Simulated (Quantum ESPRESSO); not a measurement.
## H4IN (changed cell): field gradients at the nuclei

```
H4IN
1.0
    6.14945     0.00000     0.00000
    0.00000     6.14945     0.00000
    0.00000     0.00000     4.41368
H I N
8 2 2
Direct
  0.36244   0.50000   0.13469
  0.00000   0.86244   0.13469
  0.63756   0.50000   0.13469
  0.00000   0.13756   0.13469
  0.86244   0.00000   0.86531
  0.50000   0.63756   0.86531
  0.13756   0.00000   0.86531
  0.50000   0.36244   0.86531
  0.00000   0.50000   0.44241
  0.50000   0.00000   0.55759
  0.50000   0.50000   0.00000
  0.00000   0.00000   0.00000
```
The cell was made here from a computed Materials Project entry: I9 and its equivalents moved by 0.04 Å along (0.00, 0.00, -1.00), space group kept. The parent is H4IN in P4/nmm; whether this form has been observed was not checked. Stability against distortions was not tested.

Computed: field gradients by PBE PAW (JTH datasets; density from pw.x of a modified build of Quantum ESPRESSO, gradients reconstructed from it by a script), 30 Ha, k-mesh 4×4×5 through Γ.

```
site                           site symmetry  Vzz (10²¹ V/m²)   η_Q        ∣C_Q∣ (MHz)
-----------------------------  -------------  ---------------  ----  -----------------
H (atoms 1, 2, 3, 4, 5, 6, …)              m             2.85  0.00          0.20 (²H)
I (atoms 9, 10)                          4mm            -3.32  0.00        55.9 (¹²⁷I)
N (atoms 11, 12)                        -4m2        under 0.2     –  under 0.096 (¹⁴N)
```

Quadrupole moments taken as inputs (sizes, barn, from the tables of PySCF and pymatgen): ²H 0.00286, ¹²⁷I 0.696, ¹⁴N 0.0204.

Principal values are ordered |Vxx| ≤ |Vyy| ≤ |Vzz|, η = (Vxx − Vyy)/Vzz, and C_Q = eQVzz/h is given by its size. Cores are frozen. Against all-electron runs on small test molecules, this scheme's |Vzz| missed by −3 to +1 % on H. I had no test against all-electron runs. Spin–orbit coupling is left out, a limit on I.
